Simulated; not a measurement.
Input, command and steps of a relaxation.

```yaml
crystal:
  lattice:
    - [3.1376243081, 0.0, 0.0]
    - [-1.5688121541, 2.7172623583, 0.0]
    - [0.0, 0.0, 14.042514386]
  atoms:
    - { symbol: Li, position: [0.3333333333, 0.6666666667, 0.414] }
    - { symbol: Li, position: [0.6666666667, 0.3333333333, 0.914] }
    - { symbol: Li, position: [0.6666666667, 0.3333333333, 0.586] }
    - { symbol: Li, position: [0.3333333333, 0.6666666667, 0.086] }
    - { symbol: Zn, position: [0.3333333333, 0.6666666667, 0.75] }
    - { symbol: Zn, position: [0.6666666667, 0.3333333333, 0.25] }
    - { symbol: Si, position: [0.0, 0.0, 0.5] }
    - { symbol: Si, position: [0.0, 0.0, 0.0] }
basis:
  ecutwfc: 420
kpoints:
  mp_grid: { grid: [6, 6, 2] }
hamiltonian:
  xc: pbe
scf:
  occupations: { method: gaussian, width: 0.1 }
  lower_state_search: "off"
output:
  forces: true
  stress: true
  eigenvalues: true
relax:
  adjacent_minimum: "off"
  f_tol: 0.04
  max_steps: 70
  cell: { stress_tol: 0.4 }
```

```bash
dft run input.yaml --threads 1 --pin off --max-ram 2560MiB --backend cpu --events-out ev --progress --plain --runs-dir out
```

These are results of an electronic-structure code, DFT PBE, scalar-relativistic, plane waves, PAW, not measurements.

Of 12 frames 9 are shown, positions in Å and forces in eV/Å; the SCF threshold varies from step to step. Steps run on the plane waves of an earlier cell, with a Pulay correction in the pressure. The basis is chosen afresh for the last frame, the zero of the energies, and at times for earlier ones too; energy and pressure can step there, also at an unchanged geometry. Here that happened at step 9 (-9 meV/atom, 0.7 GPa); frames between the last choice of the basis and such a step carry an error that grows, as the cell changes, to that size.

```xyz
8
Lattice="3.1376 0.0000 0.0000 -1.5688 2.7173 0.0000 0.0000 0.0000 14.0425" Properties=species:S:1:pos:R:3:forces:R:3 pbc="T T T" step=1 free_energy_over_end_meV_per_atom=677.59 pressure_GPa=12.67
Li    0.0000    1.8115    5.8136    0.0000    0.0000   -2.5812
Li    1.5688    0.9058   12.8349    0.0000    0.0000   -2.5812
Li    1.5688    0.9058    8.2289    0.0000    0.0000    2.5812
Li    0.0000    1.8115    1.2077    0.0000    0.0000    2.5812
Zn    0.0000    1.8115   10.5319    0.0000    0.0000    0.0000
Zn    1.5688    0.9058    3.5106    0.0000    0.0000    0.0000
Si    0.0000    0.0000    7.0213    0.0000    0.0000    0.0000
Si    0.0000    0.0000    0.0000    0.0000    0.0000    0.0000
8
Lattice="3.1285 0.0000 0.0000 -1.5643 2.7094 0.0000 0.0000 0.0000 14.2358" Properties=species:S:1:pos:R:3:forces:R:3 pbc="T T T" step=2 free_energy_over_end_meV_per_atom=441.34 pressure_GPa=7.69
Li    0.0000    1.8062    5.6912    0.0000    0.0000   -1.7682
Li    1.5643    0.9031   12.8091    0.0000    0.0000   -1.7682
Li    1.5643    0.9031    8.5446    0.0000    0.0000    1.7682
Li    0.0000    1.8062    1.4267    0.0000    0.0000    1.7682
Zn    0.0000    1.8062   10.6768    0.0000    0.0000    0.0000
Zn    1.5643    0.9031    3.5589    0.0000    0.0000    0.0000
Si    0.0000    0.0000    7.1179    0.0000    0.0000    0.0000
Si    0.0000    0.0000    0.0000    0.0000    0.0000    0.0000
8
Lattice="3.0925 0.0000 0.0000 -1.5463 2.6782 0.0000 0.0000 0.0000 14.9092" Properties=species:S:1:pos:R:3:forces:R:3 pbc="T T T" step=3 free_energy_over_end_meV_per_atom=259.56 pressure_GPa=2.47
Li    0.0000    1.7855    5.7555    0.0000    0.0000   -0.7485
Li    1.5463    0.8927   13.2101    0.0000    0.0000   -0.7485
Li    1.5463    0.8927    9.1537    0.0000    0.0000    0.7485
Li    0.0000    1.7855    1.6991    0.0000    0.0000    0.7485
Zn    0.0000    1.7855   11.1819    0.0000    0.0000    0.0000
Zn    1.5463    0.8927    3.7273    0.0000    0.0000    0.0000
Si    0.0000    0.0000    7.4546    0.0000    0.0000    0.0000
Si    0.0000    0.0000    0.0000    0.0000    0.0000    0.0000
8
Lattice="2.9318 0.0000 0.0000 -1.4659 2.5390 0.0000 0.0000 0.0000 16.2061" Properties=species:S:1:pos:R:3:forces:R:3 pbc="T T T" step=5 free_energy_over_end_meV_per_atom=96.89 pressure_GPa=-0.02
Li    0.0000    1.6927    6.0858    0.0000    0.0000    0.2397
Li    1.4659    0.8463   14.1888    0.0000    0.0000    0.2397
Li    1.4659    0.8463   10.1203    0.0000    0.0000   -0.2397
Li    0.0000    1.6927    2.0173    0.0000    0.0000   -0.2397
Zn    0.0000    1.6927   12.1546    0.0000    0.0000    0.0000
Zn    1.4659    0.8463    4.0515    0.0000    0.0000    0.0000
Si    0.0000    0.0000    8.1030    0.0000    0.0000    0.0000
Si    0.0000    0.0000    0.0000    0.0000    0.0000    0.0000
8
Lattice="2.8635 0.0000 0.0000 -1.4317 2.4799 0.0000 0.0000 0.0000 16.9082" Properties=species:S:1:pos:R:3:forces:R:3 pbc="T T T" step=6 free_energy_over_end_meV_per_atom=44.93 pressure_GPa=-1.31
Li    0.0000    1.6532    6.3973    0.0000    0.0000    0.1750
Li    1.4317    0.8266   14.8514    0.0000    0.0000    0.1750
Li    1.4317    0.8266   10.5109    0.0000    0.0000   -0.1750
Li    0.0000    1.6532    2.0568    0.0000    0.0000   -0.1750
Zn    0.0000    1.6532   12.6811    0.0000    0.0000    0.0000
Zn    1.4317    0.8266    4.2270    0.0000    0.0000    0.0000
Si    0.0000    0.0000    8.4541    0.0000    0.0000    0.0000
Si    0.0000    0.0000    0.0000    0.0000    0.0000    0.0000
8
Lattice="2.7454 0.0000 0.0000 -1.3727 2.3775 0.0000 0.0000 0.0000 17.5952" Properties=species:S:1:pos:R:3:forces:R:3 pbc="T T T" step=7 free_energy_over_end_meV_per_atom=10.37 pressure_GPa=0.14
Li    0.0000    1.5850    6.7003    0.0000    0.0000    0.0257
Li    1.3727    0.7925   15.4979    0.0000    0.0000    0.0257
Li    1.3727    0.7925   10.8950    0.0000    0.0000   -0.0257
Li    0.0000    1.5850    2.0974    0.0000    0.0000   -0.0257
Zn    0.0000    1.5850   13.1964    0.0000    0.0000    0.0000
Zn    1.3727    0.7925    4.3988    0.0000    0.0000    0.0000
Si    0.0000    0.0000    8.7976    0.0000    0.0000    0.0000
Si    0.0000    0.0000    0.0000    0.0000    0.0000    0.0000
8
Lattice="2.7421 0.0000 0.0000 -1.3710 2.3747 0.0000 0.0000 0.0000 17.6484" Properties=species:S:1:pos:R:3:forces:R:3 pbc="T T T" step=8 free_energy_over_end_meV_per_atom=10.24 pressure_GPa=0.10
Li    0.0000    1.5831    6.7279    0.0000    0.0000   -0.0028
Li    1.3710    0.7916   15.5521    0.0000    0.0000   -0.0028
Li    1.3710    0.7916   10.9206    0.0000    0.0000    0.0028
Li    0.0000    1.5831    2.0963    0.0000    0.0000    0.0028
Zn    0.0000    1.5831   13.2363    0.0000    0.0000    0.0000
Zn    1.3710    0.7916    4.4121    0.0000    0.0000    0.0000
Si    0.0000    0.0000    8.8242    0.0000    0.0000    0.0000
Si    0.0000    0.0000    0.0000    0.0000    0.0000    0.0000
8
Lattice="2.7461 0.0000 0.0000 -1.3730 2.3782 0.0000 0.0000 0.0000 17.9973" Properties=species:S:1:pos:R:3:forces:R:3 pbc="T T T" step=10 free_energy_over_end_meV_per_atom=0.63 pressure_GPa=-0.39
Li    0.0000    1.5855    6.8504    0.0000    0.0000    0.0915
Li    1.3730    0.7927   15.8490    0.0000    0.0000    0.0915
Li    1.3730    0.7927   11.1468    0.0000    0.0000   -0.0915
Li    0.0000    1.5855    2.1482    0.0000    0.0000   -0.0915
Zn    0.0000    1.5855   13.4979    0.0000    0.0000    0.0000
Zn    1.3730    0.7927    4.4993    0.0000    0.0000    0.0000
Si    0.0000    0.0000    8.9986    0.0000    0.0000    0.0000
Si    0.0000    0.0000    0.0000    0.0000    0.0000    0.0000
8
Lattice="2.7431 0.0000 0.0000 -1.3715 2.3756 0.0000 0.0000 0.0000 17.9490" Properties=species:S:1:pos:R:3:forces:R:3 pbc="T T T" step=12 free_energy_over_end_meV_per_atom=0.00 pressure_GPa=-0.03
Li    0.0000    1.5837    6.8502    0.0000    0.0000    0.0080
Li    1.3715    0.7919   15.8246    0.0000    0.0000    0.0080
Li    1.3715    0.7919   11.0988    0.0000    0.0000   -0.0080
Li    0.0000    1.5837    2.1243    0.0000    0.0000   -0.0080
Zn    0.0000    1.5837   13.4617    0.0000    0.0000    0.0000
Zn    1.3715    0.7919    4.4872    0.0000    0.0000    0.0000
Si    0.0000    0.0000    8.9745    0.0000    0.0000    0.0000
Si    0.0000    0.0000    0.0000    0.0000    0.0000    0.0000
```

The start puts this composition into another compound's structure type, which needn't suit it. At the end the space group is P6_3/mmc (tolerance 0.05 Å).

Time: 48 s on 1 thread of Arm Neoverse V1, on a shared host, peak memory 0.39 GiB.

The k mesh is coarse.